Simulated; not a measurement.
MgSe₂ and its competing phases

Theory: DFT PBE, scalar-relativistic, plane waves, PAW. Settings: cutoff 420 eV, Γ-centred meshes spaced at most about 0.3 Å⁻¹ (2π included), Gaussian smearing. No spin polarisation.

Formation energies are uncorrected and refer to the elements' standard structures at the same level.

Temperature and zero-point effects are left out. The reference form of Se is held partly by dispersion forces, which this level lacks.

The competitors are the elements and 3 reference phases of this chemical system (from databases or known types: Mg5Se, MgSe, MgSe2), relaxed at the same level; other known phases may be missing.

The candidate was reached from: random cell.

```
Mg Se
1.0
     5.27046    0.00000    0.00000
     0.00000    6.53079    0.00000
     0.00000    0.00000    4.14472
Mg Se
2 4
Direct
  0.50000 0.00000 0.50000
  0.00000 0.50000 0.00000
  0.81622 0.10885 0.00000
  0.18378 0.89115 0.00000
  0.31622 0.39115 0.50000
  0.68378 0.60885 0.50000
```

**Question.** Where does it stand against these competitors?

**Answer.** Not stable. Its formation energy is -0.799 eV/atom. The lowest competing mixture at this composition is this:

```tsv
phase	space group	source	share of atoms	ΔE_f (eV/atom)
Se	-	element	0.3333	0.000
MgSe	P6_3mc (No. 186)	Materials Project	0.6667	-1.261
```

The mixture lies at -0.841 eV/atom, and the candidate lies 42 meV/atom above it. The candidate matches no cell in the subsets of the Crystallography Open Database and the Materials Project at hand. Such a margin is small enough for a metastable phase. Whether it is a true minimum wasn't tested by phonons. It has the marcasite type. It holds Se–Se pairs (shortest 2.40 Å).
